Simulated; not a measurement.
The relaxed structure here is a generated cell of AlN: the first start was made by placing the elements on the sites of a structure type, and the end was not matched to a known phase here, so it may be hypothetical. Known forms of AlN include space group No. 186, 216.

A relaxed structure of AlN. Space group P-3m1 (No. 164). Level of theory: PBE (plane waves to 420 eV, PAW, scalar-relativistic).

Space group P-3m1 (No. 164); a = b = 2.840 Å, c = 7.008 Å, α = β = 90.00°, γ = 120.00°

```json
[
 {"atom": "N", "site": "2d", "symmetry": "3m.", "x": "0.6667", "y": "0.3333", "z": "0.4614"},
 {"atom": "Al", "site": "2d", "symmetry": "3m.", "x": "0.6667", "y": "0.3333", "z": "0.1733"}
]
```

| Item | Value |
|---|---|
| Volume per atom | 12.24 Å³ |
| Band gap | zero (metallic) |
| Density of states at the Fermi level | about 0.28 states/eV/atom (0.05 eV Fermi–Dirac broadening, 19×19×7 k-mesh) |
| Shortest distances | N–N 1.73 Å; Al–N 2.02 Å; Al–Al 2.84 Å |
| k-mesh | 19×19×7 |

Band energies at high-symmetry points (eV from the Fermi level; labels of this space group; no spin-orbit coupling), from −5 eV up to 1.2 eV:

```
point                      energies
-----  ----------------------------
Γ                       -3.39 -2.36
M           -4.01 -3.97 -1.12 -0.15
K           -2.17 -2.17 -1.95 -0.51
A                       -3.46 -1.04
L      -3.49 -3.36 -1.87 -0.09 0.31
H            -2.33 -1.79 -1.79 0.65
```

The run was made without spin polarisation.

The run could not lose the symmetry of its start: the end is stationary, and may be a saddle point rather than a minimum.

It was reached from a copy of a P6₃mc (No. 186) cell (wurtzite type) in which one Al and one N atom had swapped places. Against the unswapped cell it lies +2.47 eV/atom.
